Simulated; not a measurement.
**Settings compared: CsBBr**

input.yaml:

```yaml
crystal:
  lattice:
    - [4.536441, 0.0, 0.0]
    - [0.0, 4.536441, 0.0]
    - [0.0, 0.0, 7.774014]
  atoms:
    - { symbol: Cs, position: [0.0, 0.5, 0.155] }
    - { symbol: Cs, position: [0.5, 0.0, 0.845] }
    - { symbol: B, position: [0.0, 0.0, 0.0] }
    - { symbol: B, position: [0.5, 0.5, 0.0] }
    - { symbol: Br, position: [0.0, 0.5, 0.68] }
    - { symbol: Br, position: [0.5, 0.0, 0.32] }
  symmetry: { tolerance: 0.0003 }
kpoints:
  mp_grid: { grid: [4, 4, 3], shift: [0, 0, 0] }
magnetization:
  spin_polarized: false
scf:
  occupations: { method: fermi_dirac }
hamiltonian:
  pseudopotentials: { kind: paw }
  xc: pbesol
basis:
  ecutwfc: 420
output:
  forces: true
  stress: true
  eigenvalues: true
  write_density: true
  write_potential: true
  elf: true
  volumetric_format: npy
relax:
  max_steps: 40
  cell: {}
```

Launch command:

```bash
dft run input.yaml --threads 1 --pin off --max-ram 2560MiB --backend cpu --events-out ev --progress --plain --runs-dir out
```

Origin of the cell: a known structure type with other elements, at an estimated volume, so it need not be a known compound.

The smearing width isn't typed, so it takes its default of 0.1 eV.

Output of this run (shortened):

```
Pseudopotentials: kind: paw
Pseudopotential: Cs, paw, valence charge 9, recommended cutoff 420 eV (normal), Cs.paw
Pseudopotential: B, paw, valence charge 3, recommended cutoff 420 eV (normal), B.paw
Pseudopotential: Br, paw, valence charge 7, recommended cutoff 420 eV (normal), Br.paw
Functional definition: PBEsol
  exchange = pbesol_x
  correlation = pbesol_c
Crystal: 6 atoms, lattice volume = 159.984 Å³
Basis set: ecut = 420 eV, 3113 PW (Γ), exchange–correlation on 64×64×108 points (8 copies of the dense FFT grid, shifted against one another)
Bands: 25, of which v1, the nominal top of the filled ones, is band 19 counted from 1 (18 counted from 0)
Symmetry: 16 space group operations
Space group: P4/nmm (ITA 129), of the structure as read, at distance tolerance 1.6e-3 Å
k-points: 12 of 48
[… 8 lines left out …]
Initial density: superposition of atomic densities (neutral atoms: chi_scale 0, normalization atom), corrected by the library's trained network
Functional: x = pbesol(κ = 0.804, μ = 0.123457), c = pbesol(β = 0.046)
SCF iter   1: F=—  HF=-16941.664814 eV  Δρ=1.43e-2  dr2=1.14e0
SCF iter   2: F=—  HF=-16941.485479 eV  Δρ=5.63e-3  dr2=8.34e-2
SCF iter   3: F=—  HF=-16941.473917 eV  Δρ=2.99e-3  dr2=4.97e-2
SCF iter   4: F=—  HF=-16941.465945 eV  Δρ=1.55e-3  dr2=7.03e-3
SCF iter   5: F=—  HF=-16941.464035 eV  Δρ=6.39e-4  dr2=1.22e-3
SCF iter   6: F=—  HF=-16941.463742 eV  Δρ=1.46e-4  dr2=4.33e-5
SCF iter   7: F=—  HF=-16941.463742 eV  Δρ=3.48e-5  dr2=2.48e-6
SCF iter   8: F=—  HF=-16941.463742 eV  Δρ=1.13e-5  dr2=2.08e-7
SCF iter   9: F=-16941.463742 eV  HF=-16941.463742 eV  Δρ=1.99e-6  dr2=5.98e-9
relax step   1: F+E_penalty+E_count = -16941.463742 eV  Δ(F+E_penalty+E_count) = +0.000e0 eV  max|allowed force component| = 2.916e0 eV/Å  Δτ_max = 0.0000 Å  P = +7.729 GPa  Ω = 159.984 Å³  ( […]
relax step   2: F+E_penalty+E_count = -16943.104378 eV  Δ(F+E_penalty+E_count) = -1.641e0 eV  max|allowed force component| = 2.637e0 eV/Å  Δτ_max = 0.1960 Å  P = +4.786 GPa  Ω = 168.338 Å³  e […]
relax step   3: F+E_penalty+E_count = -16944.147824 eV  Δ(F+E_penalty+E_count) = -1.043e0 eV  max|allowed force component| = 1.853e0 eV/Å  Δτ_max = 0.1903 Å  P = +3.070 GPa  Ω = 172.833 Å³  e […]
relax step   4: F+E_penalty+E_count = -16944.866486 eV  Δ(F+E_penalty+E_count) = -7.187e-1 eV  max|allowed force component| = 1.084e0 eV/Å  Δτ_max = 0.2000 Å  P = +1.625 GPa  Ω = 179.463 Å³ […]
relax step   5: F+E_penalty+E_count = -16945.240534 eV  Δ(F+E_penalty+E_count) = -3.740e-1 eV  max|allowed force component| = 5.439e-1 eV/Å  Δτ_max = 0.1957 Å  P = +0.798 GPa  Ω = 184.912 Å³ […]
[… 4 lines left out …]
relax step  10: F+E_penalty+E_count = -16945.537464 eV  Δ(F+E_penalty+E_count) = -1.207e-3 eV  max|allowed force component| = 6.028e-3 eV/Å  Δτ_max = 0.0346 Å  P = -0.028 GPa  Ω = 198.656 Å³ […]
relax step  11: F+E_penalty+E_count = -16945.552688 eV  Δ(F+E_penalty+E_count) = -1.522e-2 eV  max|allowed force component| = 5.798e-3 eV/Å  Δτ_max = 0.0000 Å  P = +0.067 GPa  Ω = 198.656 Å³  stress off target by 1.72e-1 GPa […]
relax step  12: F+E_penalty+E_count = -16945.553780 eV  Δ(F+E_penalty+E_count) = -1.092e-3 eV  max|allowed force component| = 6.332e-3 eV/Å  Δτ_max = 0.0213 Å  P = -0.006 GPa  Ω = 199.836 Å³ […]
relax step  13: F+E_penalty+E_count = -16945.553838 eV  Δ(F+E_penalty+E_count) = -5.770e-5 eV  max|allowed force component| = 4.979e-4 eV/Å  Δτ_max = 0.0029 Å  P = -0.001 GPa  Ω = 199.933 Å³ […]
relax step  14: F+E_penalty+E_count = -16945.553917 eV  Δ(F+E_penalty+E_count) = -7.890e-5 eV  max|allowed force component| = 5.277e-4 eV/Å  Δτ_max = 0.0000 Å  P = -0.002 GPa  Ω = 199.933 Å³  stress off target by 2.93e-3 GPa […]
SCF 14 converged in 4 iterations: F = -16945.553917 eV  dr2 = 4.64e-11
basis re-selected at this cell: Δ(F+E_penalty+E_count) = -7.890e-5 eV, ΔP = -0.001 GPa vs the last step (what re-selecting the basis moved, of the pressure what is left beyond the Pulay corre […]
SCF converged after 4 iterations
Free energy (F): -16945.553917 eV
Harris-Foulkes:  -16945.553917 eV  (|F-HF|=4.37e-11)
Internal energy: -16945.449117 eV  (E = F + TS)
E sigma→0 (E₀):  -16945.501517 eV
Entropy (-TS):   -0.104800 eV (-17.467 meV/atom)
Fermi energy:    4.533000 eV
--- Per-component energies (eV) ---
  E_band       = -139.061119
  E_kinetic    = 616.559754
  E_local      = -1009.548477  (includes V_loc(G=0)·N_el)
  E_nonlocal   = 237.270314
  E_hartree    = 305.782847
  E_xc         = -922.697341
  E_vxc        = -523.509252  (∫ρ·V_xc dr)
  E_paw        = -14522.936803  (= ΣΔE_a)
  E_vpaw       = -71.399090  (= ΣTr[D̂ρ^β])
  E_aug_tail   = -0.000004  (compensation charges beyond the density's cutoff)
  E_ewald      = -1650.381689
  E_core_change = 0.502283  (= ΣΔE_core)
  E_smearing   = -0.104800  (= −TS)
  Σ components = -16945.553917   (vs F -16945.553917, Δ=0.00e0)
--- Forces (eV/Å), atoms counted from 1 ---
  atom   1  Cs     0.000000     0.000000    -0.000426
  atom   2  Cs     0.000000     0.000000     0.000426
  atom   3  B      0.000000     0.000000     0.000000
  atom   4  B      0.000000     0.000000    -0.000000
  atom   5  Br     0.000000     0.000000     0.000528
  atom   6  Br     0.000000     0.000000    -0.000528
  max |Σ_I F_I| component: 2.06e-17 eV/Å
--- Stress (GPa, compression-positive) ---
       -0.002931       0.000000       0.000000
        0.000000      -0.002931       0.000000
        0.000000       0.000000       0.000768
  P = ⅓ Tr σ = -0.0017 GPa (-0.017 kbar)
--- Relaxed structure (12 steps of the walk, 12 accepted, 2 SCFs on fresh bases) ---
  F+E_penalty+E_count = -16945.553917 eV   max|allowed force component| = 5.277e-4 eV/Å   (the final SCF, on the basis selected at the relaxed cell)
  cell:  # Å, volume = 199.9331 Å³
    - [4.663468, 0.0, 0.0]
    - [0.0, 4.663468, 0.0]
    - [0.0, 0.0, 9.193199]
  atoms:
    - { symbol: Cs, position: [0.0, 0.5, 0.318813] }
    - { symbol: Cs, position: [0.5, 0.0, 0.681187] }
    - { symbol: B, position: [0.0, 0.0, -2.928e-19] }
    - { symbol: B, position: [0.5, 0.5, -2.928e-19] }
    - { symbol: Br, position: [0.0, 0.5, 0.727343] }
    - { symbol: Br, position: [0.5, 0.0, 0.272657] }
```

The same input was run again with these changes:

1. `hamiltonian.xc` pbesol → lda; `basis.xc_grid` default → 2
2. `hamiltonian.xc` pbesol → pbe; `hamiltonian.dispersion` default → d3bj; `kpoints.mp_grid.shift` [0, 0, 0] → [0.5, 0.5, 0.5]
3. `crystal.symmetry` { tolerance: 0.0003 } → { detect: false }; `basis.ecutrho_ratio` default → 4
4. `relax.max_steps` 40 → 1; `scf.max_iter` default → 75

| run | end | SCF iterations | volume (Å³/atom) | max force component (eV/Å) | moment (μB) | ΔE(σ→0) (meV/atom) |
| --- | --- | --- | --- | --- | --- | --- |
| base | converged | 101 | 33.32 | 0.001 | – | 0 |
| 1 | converged | 115 | 31.06 | 0.002 | – | – |
| 2 | converged | 124 | 35.57 | 0.002 | – | – |
| 3 | converged | 211 | 32.70 | 0.008 | – | -894.30 |
| 4 | relaxation steps ran out | 11 | – | – | – | – |

Energies are compared only where functional, datasets, charge and starting cell are the same.

Caveats of the base run: no dispersion correction, so spacings can come out too large where layers or molecules are weakly bound; the k mesh is coarse if the cell is a metal; the relaxation held the start's symmetry, so the end may be a saddle point.

Run 3: the program displaced the start to leave a saddle point.

The base run ran for 72 s on 1 thread of Arm Neoverse V1, on a shared host, peak memory 0.43 GiB, from the program's own first density.
